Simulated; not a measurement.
Values for one crystal, relaxed and computed with an electronic-structure code at the r²SCAN level (PAW); other levels are named.

```yaml
volume_per_atom: 30.22 Å³
band_gap: 0.82 eV (direct)
valence_band_maximum: at Γ
conduction_band_minimum: at Γ
Formation energy from the elements (no fitted shifts): -0.43 eV/atom
```

### Question
Which compound is it?
A. KBr, rock salt
B. Bi2Se3, R-3m (Bi on 6c, Se on 3a, Se on 6c)
C. CsI, CsCl type
D. NiO, nearly rock salt

### Answer
B, Bi2Se3, R-3m (Bi on 6c, Se on 3a, Se on 6c)

Symmetry was held in the r²SCAN relaxation. A crystal of weakly bound layers computed without a dispersion correction: the cell and the soft elastic constants depend strongly on that. The references are the lowest solids computed at this level, not always the standard phases. Scalar-relativistic: spin–orbit coupling is off unless named, which matters more the heavier the elements.

Potentials: the later of the program's two PAW sets.
